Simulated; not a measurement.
A starting guess for GeMo$_{2}$:

```xyz
6
Lattice="4.2118 0.0000 0.0000 -2.1059 3.6475 0.0000 0.0000 0.0000 5.1606" Properties=species:S:1:pos:R:3 pbc="T T T"
Ge     0.0000     2.4317     1.2901
Ge     2.1059     1.2158     3.8704
Mo     0.0000     0.0000     0.0000
Mo     0.0000     0.0000     2.5803
Mo     0.0000     2.4317     3.8704
Mo     2.1059     1.2158     1.2901
```

**Question.** What pressure does PBE in a plane-wave PAW code find here?

**Answer.** 46.1 GPa.

**Question.** Cell and atoms are relaxed under the start's symmetry. What changes?

**Answer.** The volume grows by 16.5 % and the energy changes by -316 meV/atom; space group P6_3/mmc. Structure at the end of this first relaxation, on a coarse k-mesh:
```xyz
6
Lattice="4.5314 0.0000 0.0000 -2.2657 3.9243 0.0000 0.0000 0.0000 5.1960" Properties=species:S:1:pos:R:3 pbc="T T T"
Ge     0.0000     2.6162     1.2990
Ge     2.2657     1.3081     3.8970
Mo     0.0000     0.0000     0.0000
Mo     0.0000     0.0000     2.5980
Mo     0.0000     2.6162     3.8970
Mo     2.2657     1.3081     1.2990
```

The cell is a constructed one: a structure type filled with these elements; neither database checked (COD, Materials Project) lists it. Its standing as an ambient phase is unchecked. The PBE relaxation kept the symmetry of its start; whether a distortion lowers the energy is not shown. The run is not spin-polarised.

Potentials: the later of the program's two PAW sets.
